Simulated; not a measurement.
BaF2 in space group P6_3/mmc (No. 194; Ba on 2c, F on 2a, F on 2d) at seven volumes, LDA in a plane-wave PAW code, shape and atoms relaxed at each. One row is withheld.

```json
[
 {"V (Å³/atom)": "14.132", "P (GPa)": "9.00"},
 {"V (Å³/atom)": "14.598", "P (GPa)": "?"},
 {"V (Å³/atom)": "15.064", "P (GPa)": "2.41"},
 {"V (Å³/atom)": "15.530", "P (GPa)": "0.00"},
 {"V (Å³/atom)": "15.996", "P (GPa)": "-1.94"},
 {"V (Å³/atom)": "16.462", "P (GPa)": "-3.47"},
 {"V (Å³/atom)": "16.928", "P (GPa)": "-4.61"}
]
```

Fit the shown pressures and predict the withheld one.

P = (3/2)B₀(x^(7/2) − x^(5/2))[1 + (3/4)(B′ − 4)(x − 1)] with x = (V₀/V)^(2/3). Least squares on the six rows gives V₀ = 15.529 Å³/atom, B₀ = 71.0 GPa, B′ = 6.36. At V = 14.598, x = 1.0421 and P = 5.34 GPa. The run itself gave 5.38 GPa.

The first step of the workflow began from a Materials Project structure, measured or hypothetical; the Crystallography Open Database copy checked does not list it. It is not the phase usual at ambient conditions (space group No. 225). Symmetry was held in the LDA relaxation; its stability against distortions is not shown here. Spin–orbit coupling is left out wherever it is not named.

Potentials: the later of the program's two PAW sets.
